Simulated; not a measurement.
This cell of HfS2 (CdI2 type) is off equilibrium:

```
CELL_PARAMETERS angstrom
      7.21151     0.00000     0.00000
     -1.80288     3.12267     0.00000
      0.00000     0.00000     5.76790
ATOMIC_POSITIONS crystal
  Hf 0.00000 0.00000 0.00000
  Hf 0.50000 0.00000 0.97399
  S  0.16667 0.66667 0.25252
  S  0.66667 0.66667 0.25252
  S  0.33333 0.33333 0.74748
  S  0.83333 0.33333 0.74748
```

Level of theory: PBE-D3(BJ) (plane waves to 420 eV, PAW, scalar-relativistic). k mesh 9×9×5 (Γ-centred), Fermi-Dirac smearing 0.05 eV. The energy includes the smearing's −TS. Compression counts positive. HfS2 is run without spin polarisation. HfS2 was relaxed with its symmetry unable to fall. Spin-orbit coupling is left out, though Hf is heavy. The PAW data are the program's earlier set.

### Question
What forces act on the atoms (eV/Å, Cartesian)?

### Answer
```csv
atom,Fx,Fy,Fz
Hf1,-0.290,-0.167,0.725
Hf2,0.291,0.168,1.691
S3,0.148,0.085,-0.434
S4,-0.133,-0.077,-0.703
S5,-0.278,-0.160,-0.798
S6,0.262,0.151,-0.481
```

### Question
What is the stress tensor (GPa)?

### Answer
```
   0.51    -0.07     0.00
  -0.07     0.59     0.00
   0.00     0.00    -0.04
```
The pressure, a third of the trace, is 0.35 GPa.

### Question
In it atom 2 sits (0.000, 0.000, -0.150) Å away from its relaxed site. What is its energy relative to the relaxed cell?

### Answer
126 meV/cell.

(A displaced cell: forces are minus the slopes of the energy, force constants its curvatures, and phonons follow from these.)
